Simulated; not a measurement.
SrGa4:
```cif
data_Ga4Sr
_chemical_formula_sum 'Sr1 Ga4'
_space_group_name_H-M_alt 'P 1'
_space_group_IT_number 1
_cell_length_a 6.26196
_cell_length_b 6.26196
_cell_length_c 6.26196
_cell_angle_alpha 137.899
_cell_angle_beta 137.899
_cell_angle_gamma 61.058
loop_
_space_group_symop_operation_xyz
  'x, y, z'
loop_
_atom_site_label
_atom_site_type_symbol
_atom_site_fract_x
_atom_site_fract_y
_atom_site_fract_z
_atom_site_occupancy
Sr1 Sr 0.00000 0.00000 0.00000 1
Ga1 Ga 0.61785 0.61785 0.00000 1
Ga2 Ga 0.38215 0.38215 0.00000 1
Ga3 Ga 0.75000 0.25000 0.50000 1
Ga4 Ga 0.25000 0.75000 0.50000 1
```

Relaxed with PBE.

Q: Which orbitals make up the states near the Fermi level in PBE (plane waves, PAW)?

A: Within 0.5 eV of the Fermi level: Ga 4p 75 %, Ga 4s 16 %, outside the projected shells 7 %. Projections are on Löwdin-orthogonalised atomic valence shells; empty p or d shells of many metals are not among them.

Q: Tabulate the density of states.

A: States/eV per cell of 5 atoms, in 0.25 eV bins, energy from the Fermi level.

| E (eV) | total | Ga 4p | Ga 4s | Sr 5s |
|---|---|---|---|---|
| -7.85 | 1.16 | 0.46 | 0.66 | 0.01 |
| -7.60 | 1.73 | 0.67 | 0.98 | 0.03 |
| -7.35 | 1.48 | 0.60 | 0.82 | 0.02 |
| -7.10 | 1.14 | 0.48 | 0.62 | 0.01 |
| -6.85 | 0.96 | 0.42 | 0.51 | 0.01 |
| -6.60 | 0.80 | 0.36 | 0.42 | 0.00 |
| -6.35 | 0.77 | 0.33 | 0.42 | 0.00 |
| -6.10 | 0.90 | 0.38 | 0.49 | 0.00 |
| -5.85 | 1.19 | 0.53 | 0.63 | 0.01 |
| -5.60 | 1.83 | 0.87 | 0.88 | 0.03 |
| -5.35 | 1.72 | 0.82 | 0.84 | 0.02 |
| -5.10 | 1.59 | 0.77 | 0.77 | 0.01 |
| -4.85 | 1.12 | 0.54 | 0.55 | 0.01 |
| -4.60 | 0.98 | 0.48 | 0.47 | 0.01 |
| -4.35 | 0.79 | 0.38 | 0.39 | 0.00 |
| -4.10 | 0.93 | 0.45 | 0.46 | 0.00 |
| -3.85 | 1.37 | 0.73 | 0.58 | 0.02 |
| -3.60 | 1.23 | 0.75 | 0.42 | 0.03 |
| -3.35 | 1.20 | 0.81 | 0.32 | 0.03 |
| -3.10 | 1.40 | 1.06 | 0.26 | 0.04 |
| -2.85 | 1.66 | 1.34 | 0.23 | 0.03 |
| -2.60 | 1.49 | 1.21 | 0.21 | 0.02 |
| -2.35 | 2.22 | 1.91 | 0.21 | 0.03 |
| -2.10 | 2.81 | 2.43 | 0.23 | 0.04 |
| -1.85 | 2.80 | 2.42 | 0.22 | 0.03 |
| -1.60 | 2.59 | 2.23 | 0.21 | 0.02 |
| -1.35 | 2.34 | 1.97 | 0.22 | 0.02 |
| -1.10 | 2.01 | 1.64 | 0.23 | 0.02 |
| -0.85 | 1.86 | 1.50 | 0.22 | 0.02 |
| -0.60 | 1.91 | 1.55 | 0.22 | 0.01 |
| -0.35 | 1.50 | 1.19 | 0.19 | 0.01 |
| -0.10 | 1.20 | 0.96 | 0.14 | 0.01 |
| 0.15 | 1.22 | 0.88 | 0.21 | 0.02 |
| 0.40 | 1.40 | 0.91 | 0.31 | 0.04 |
| 0.65 | 1.50 | 0.87 | 0.40 | 0.04 |
| 0.90 | 2.67 | 1.34 | 0.78 | 0.06 |
| 1.15 | 3.22 | 1.59 | 0.92 | 0.12 |
| 1.40 | 2.36 | 1.29 | 0.55 | 0.05 |
| 1.65 | 2.37 | 1.26 | 0.55 | 0.08 |
| 1.90 | 2.61 | 1.36 | 0.56 | 0.08 |
| 2.15 | 2.83 | 1.49 | 0.41 | 0.07 |
| 2.40 | 2.84 | 1.50 | 0.34 | 0.08 |
| 2.65 | 3.03 | 1.58 | 0.38 | 0.13 |
| 2.90 | 3.20 | 1.60 | 0.42 | 0.15 |
| 3.15 | 2.97 | 1.37 | 0.43 | 0.16 |
| 3.40 | 3.49 | 1.55 | 0.50 | 0.17 |
| 3.65 | 3.73 | 1.55 | 0.46 | 0.16 |
| 3.90 | 3.28 | 1.30 | 0.35 | 0.12 |
| 4.15 | 3.74 | 1.33 | 0.30 | 0.17 |

Space group I4/mmm. The first step of the workflow began from a Materials Project structure, measured or hypothetical; the Crystallography Open Database files this formula in space group No. 139, but the cells were not matched. Whether it is the stable phase at ambient conditions was not checked. The cell was relaxed with PBE under the symmetry of its start; its stability against distortions is not shown here. Spin–orbit coupling is left out wherever it is not named.

Potentials: the later of the program's two PAW sets.
